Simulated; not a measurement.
Magnetic orders of MnSe

All numbers below come from DFT r2SCAN, scalar-relativistic, plane waves, PAW.

```cif
data_structure
_symmetry_space_group_name_H-M 'P 1'
_symmetry_Int_Tables_number 1
_cell_length_a 3.8594
_cell_length_b 3.8594
_cell_length_c 5.9724
_cell_angle_alpha 90.000
_cell_angle_beta 90.000
_cell_angle_gamma 120.000
_cell_volume 77.04
loop_
_atom_site_label
_atom_site_type_symbol
_atom_site_fract_x
_atom_site_fract_y
_atom_site_fract_z
_atom_site_occupancy
Mn1 Mn 0.00000 0.00000 0.00000 1
Mn2 Mn 0.00000 0.00000 0.50000 1
Se1 Se 0.66667 0.33333 0.25000 1
Se2 Se 0.33333 0.66667 0.75000 1
```

The plane-wave cutoff is 500 eV. The Γ-centred k-mesh is 12×12×8. The occupation rule is Gaussian smearing, 0.1 eV, the list of starting moments (μB, in atom order) is 4 4 0 0 and the check for lower electronic states after the SCF is off.

Signs run over the atoms with starting moments. Site moments are spin moments in atom-centred spheres that scale with the neighbour distance. The states are those that the runs reached from these starts; a lower one can exist.

Q: Order the starts by the energy of the state that they reach, lowest first.
A. no spin
B. ferromagnetic
C. antiferromagnetic in the cell, signs +-

A: C (0.00 meV/atom), B (115 meV/atom), A (1457 meV/atom).

```csv
start,ends,energy above lowest (meV/atom),site moments (μB),gap on mesh (eV),P (GPa)
no spin,non-magnetic,1457,none over 0.05,metal,-19.6
ferromagnetic,ferromagnetic,115,"Mn +4.42 (×2), Se +0.17 (×2)",metal,5.4
"antiferromagnetic in the cell, signs +-",antiferromagnetic,0.00,"Mn +4.29, Mn -4.29",1.15,1.9
```

Cost: 3 runs of about 7 core-minutes in all, on Arm Neoverse V1 (shared hosts).